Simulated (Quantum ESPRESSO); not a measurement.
```
CaRbH3
1.0
    4.54700     0.00000     0.00000
    0.00000     4.54700     0.00000
    0.00000     0.00000     4.54700
Rb Ca H
1 1 3
Direct
  0.00000   0.00000   0.00000
  0.50000   0.50000   0.50000
  0.00000   0.50000   0.50000
  0.50000   0.00000   0.50000
  0.50000   0.50000   0.00000
```
The cell was made here from an entry of the Crystallography Open Database (unchecked): atoms relaxed with PBE in the measured cell (PBE without dispersion, pw.x of a modified build of Quantum ESPRESSO, symmetry kept).  Stability against distortions was not tested.

A lattice sum over point charges, one formal value an element (Rb +1, Ca +2, H -1), with no Sternheimer factor, costs far less than a self-consistent run. Taken along the main axis of each site's self-consistent tensor, it gives:

```tsv
site	V along that axis, point charges (a.u.)
H (atoms 3, 4, 5)	0.068
```

Task: How do the values of PBE PAW (JTH datasets; density from pw.x of Quantum ESPRESSO, gradients reconstructed from it by a script) compare?

Result: 
| site | Vzz, PAW (a.u.) | PAW over point charges |
|---|---|---|
| H | 0.040 | 0.6 |
  Cores are frozen. Against all-electron runs on small test molecules, this scheme's |Vzz| missed by −3 to +1 % on H.
